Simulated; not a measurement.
Input:

Input:
```yaml
crystal:
  lattice:
    - [3.9116069331, 0.0, 0.0]
    - [0.0, 3.9116069331, 0.0]
    - [0.0, 0.0, 8.6767042489]
  atoms:
    - { symbol: Hf, position: [0.5, 0.0, 0.7395770755] }
    - { symbol: Hf, position: [0.0, 0.5, 0.2604229245] }
    - { symbol: Ga, position: [0.5, 0.5, 0.0] }
    - { symbol: Sb, position: [0.5, 0.0, 0.3836458147] }
    - { symbol: Sb, position: [0.0, 0.5, 0.6163541853] }
    - { symbol: Sb, position: [0.0, 0.0, 0.0] }
kpoints:
  mp_grid: { grid: [11, 11, 5] }
hamiltonian:
  xc: r2scan
  pseudopotentials: { kind: paw }
scf:
  occupations: { method: gaussian, width: 0.05 }
relax:
  f_tol: 0.01
  max_steps: 60
  cell: { stress_tol: 0.008 }
output: { eigenvalues: true }
```

Output (shortened):

```
Pseudopotential: Hf, paw, valence charge 26
Pseudopotential: Ga, paw, valence charge 13
Pseudopotential: Sb, paw, valence charge 15
Functional definition: r2SCAN
Crystal: 6 atoms, lattice volume = 132.759 Å³
Basis set: ecut = 500 eV, 3399 PW (Γ), exchange–correlation on 120×120×256 points (64 copies of the dense FFT grid, shifted against one another)
Bands: 66, of which v1, the nominal top of the filled ones, is band 55 counted from 1 (54 counted from 0)
Symmetry: 8 space group operations
Space group: P-4m2 (ITA 115), of the structure as read, at distance tolerance 5.1e-5 Å
k-points: 63 of 605 (time reversal used)
SCF 1 converged in 9 iterations: F = -54756.841513 eV  dr2 = 2.90e-8
relax step   1: F+E_penalty+E_count = -54756.84151311 eV  Δ(F+E_penalty+E_count) = +0.000e0 eV  max|allowed force component| = 9.755e-2 eV/Å  Δτ_max = 0.0000 Å  P = -0.056 GPa  Ω = 132.759 Å³  (9 SCF iters, dr2 threshold 1.00e-7 eV, accepted)
Crystal: 6 atoms, lattice volume = 132.683 Å³
Basis set: ecut = 500 eV, 3367 PW (Γ), exchange–correlation on 120×120×256 points (64 copies of the dense FFT grid, shifted against one another)
SCF 2 converged in 7 iterations: F = -54756.838765 eV  dr2 = 3.10e-7
relax step   2: F+E_penalty+E_count = -54756.83876542 eV  Δ(F+E_penalty+E_count) = +2.748e-3 eV  max|allowed force component| = 1.619e-1 eV/Å  Δτ_max = 0.0353 Å  P = -0.131 GPa  Ω = 132.683 Å³  energy of the carried Pulay correction = +1.095e-5 eV  (7 SCF …
Crystal: 6 atoms, lattice volume = 132.589 Å³
SCF 3 converged in 14 iterations: F = -54756.843384 eV  dr2 = 6.84e-13
relax step   3: F+E_penalty+E_count = -54756.84338442 eV  Δ(F+E_penalty+E_count) = -1.871e-3 eV  max|allowed force component| = 7.929e-3 eV/Å  Δτ_max = 0.0133 Å  P = +0.010 GPa  Ω = 132.589 Å³  energy of the carried Pulay correction = +2.432e-5 eV  (14 SCF iters, accepted)
Crystal: 6 atoms, lattice volume = 132.634 Å³
SCF 4 converged in 8 iterations: F = -54756.843375 eV  dr2 = 1.41e-9
relax step   4: F+E_penalty+E_count = -54756.84337545 eV  Δ(F+E_penalty+E_count) = +8.975e-6 eV  max|allowed force component| = 5.221e-3 eV/Å  Δτ_max = 0.0015 Å  P = -0.032 GPa  Ω = 132.634 Å³  energy of the carried Pulay correction = +1.791e-5 eV  (8 SCF …
Crystal: 6 atoms, lattice volume = 132.597 Å³
SCF 5 converged in 11 iterations: F = -54756.843395 eV  dr2 = 3.55e-13
relax step   5: F+E_penalty+E_count = -54756.84339549 eV  Δ(F+E_penalty+E_count) = -1.107e-5 eV  max|allowed force component| = 7.316e-5 eV/Å  Δτ_max = 0.0011 Å  P =  0.000 GPa  Ω = 132.597 Å³  energy of the carried Pulay correction = +2.321e-5 eV  (11 SCF iters, accepted)
Crystal: 6 atoms, lattice volume = 132.597 Å³
SCF 6 converged in 6 iterations: F = -54756.843378 eV  dr2 = 4.55e-13
relax step   6: F+E_penalty+E_count = -54756.84337843 eV  Δ(F+E_penalty+E_count) = +1.706e-5 eV  max|allowed force component| = 6.974e-5 eV/Å  Δτ_max = 0.0000 Å  P =  0.000 GPa  Ω = 132.597 Å³  stress off target by 2.03e-3 GPa  SCF on the basis re-selected at …
SCF converged after 6 iterations
Stability not checked: this state was not tested for a lower state beside it, because too few of the mixer's solves of this state at the end of the SCF gave a …
Free energy (F): -54756.843378 eV
Harris-Foulkes:  -54756.843378 eV  (|F-HF|=4.37e-11)
Internal energy: -54756.841292 eV  (E = F + TS)
E sigma→0 (E₀):  -54756.842335 eV
Entropy (-TS):   -0.002087 eV (-0.348 meV/atom)
Fermi energy:    15.074007 eV
--- Per-component energies (eV) ---
  E_band       = -481.067734
  E_kinetic    = 1584.858285
  E_local      = -17262.928238  (includes V_loc(G=0)·N_el)
  E_nonlocal   = -980.462425
  E_hartree    = 8090.973960
  E_xc         = -1012.540431
  E_vxc        = -956.464745  (∫ρ·V_xc dr)
  E_paw        = -29713.716891  (= ΣΔE_a)
  E_vpaw       = 899.338739  (= ΣTr[D̂ρ^β])
  E_aug_tail   = -0.000046  (compensation charges beyond the density's cutoff)
  E_vtau       = 52.642769  (kinetic-family band-sum trace: ∫τ·v_τ [+ j·A + Jᵃ·Aᵃ] dr)
  E_ewald      = -15464.533590
  E_core_change = 1.508085  (= ΣΔE_core)
  E_smearing   = -0.002087  (= −TS)
  E_closure    = 0.000000  (closes the sum)
  Σ components = -54756.843378   (vs F -54756.843378, Δ=0.00e0)
--- Forces (eV/Å), atoms counted from 1 ---
  atom   1  Hf     0.00000000     0.00000000     0.00006876
  atom   2  Hf     0.00000000     0.00000000    -0.00006876
  atom   3  Ga     0.00000000     0.00000000     0.00000000
  atom   4  Sb     0.00000000     0.00000000     0.00006974
  atom   5  Sb     0.00000000     0.00000000    -0.00006974
  atom   6  Sb     0.00000000     0.00000000     0.00000000
  max |Σ_I F_I| component: 1.95e-17 eV/Å
--- Stress (GPa, compression-positive) ---
       -0.001424       0.000000       0.000000
        0.000000      -0.001424       0.000000
        0.000000       0.000000       0.002025
  P = ⅓ Tr σ = -0.0003 GPa (-0.003 kbar)
--- Band table (eV; the first three rows and the last of 63) ---
  k-point 0: bands = ["-48.8972", "-48.8971", "-16.9404", "-16.9388", "-16.9246", "-16.9246", "-16.8623", "-16.8623", "-14.6857", "-14.6779", "-14.5939", "-14.5939", "-14.5843", "-14.1894", "-14.1745", "-14.1728", "-14.1728", "-14.1636", "-14.1564", …
  k-point 1: bands = ["-48.8972", "-48.8971", "-16.9409", "-16.9382", "-16.9246", "-16.9246", "-16.8624", "-16.8624", "-14.6857", "-14.6778", "-14.5939", "-14.5939", "-14.5843", "-14.1894", "-14.1746", "-14.1728", "-14.1728", "-14.1636", "-14.1564", …
  k-point 2: bands = ["-48.8972", "-48.8972", "-16.9415", "-16.9376", "-16.9246", "-16.9246", "-16.8624", "-16.8624", "-14.6857", "-14.6777", "-14.5939", "-14.5939", "-14.5842", "-14.1894", "-14.1748", "-14.1729", "-14.1729", "-14.1636", "-14.1564", …
  k-point 62: bands = ["-48.8950", "-48.8950", "-16.9786", "-16.9728", "-16.9350", "-16.9350", "-16.9147", "-16.9118", "-14.6970", "-14.6544", "-14.5951", "-14.5950", "-14.5687", "-14.1833", "-14.1796", "-14.1701", "-14.1666", "-14.1573", "-14.1572", …
--- Relaxed structure (5 steps of the walk, 3 accepted, 1 SCFs on fresh bases) ---
  F+E_penalty+E_count = -54756.84337843 eV   max|allowed force component| = 6.974e-5 eV/Å   (the final SCF, on the basis selected at the relaxed cell)
  cell:  # Å, volume = 132.5965 Å³
    - [3.9058643906740276, 0.0, 0.0]
    - [0.0, 3.9058643906740276, 0.0]
    - [0.0, 0.0, 8.691560159853331]
  atoms:
    - { symbol: Hf, position: [0.5, 2.346649026542045e-69, 0.740062322465388] }
    - { symbol: Hf, position: [0.0, 0.5, 0.25993767753461194] }
    - { symbol: Ga, position: [0.5, 0.5, -5.345529420184391e-51] }
    - { symbol: Sb, position: [0.5, 1.221754351350342e-69, 0.3853044714040144] }
    - { symbol: Sb, position: [0.0, 0.5, 0.6146955285959853] }
    - { symbol: Sb, position: [0.0, 2.5737787947340145e-85, -2.0590230357872116e-84] }
```

Cost: around 21 core-minutes (rough) on shared cores.

The workflow started from a Materials Project entry (that database holds measured and hypothetical structures alike); the Crystallography Open Database copy checked does not list it. With Ga and Sb taken as one species the cell has the higher symmetry P4/nmm, so it may be an ordered model of a mixed-site phase. Whether it is the stable phase at ambient conditions was not checked. Symmetry was held in the r²SCAN relaxation; its stability against distortions is not shown here. No spin polarisation was allowed. Spin–orbit coupling is left out wherever it is not named.

Potentials: the later of the program's two PAW sets.

The program is a plane-wave DFT code.
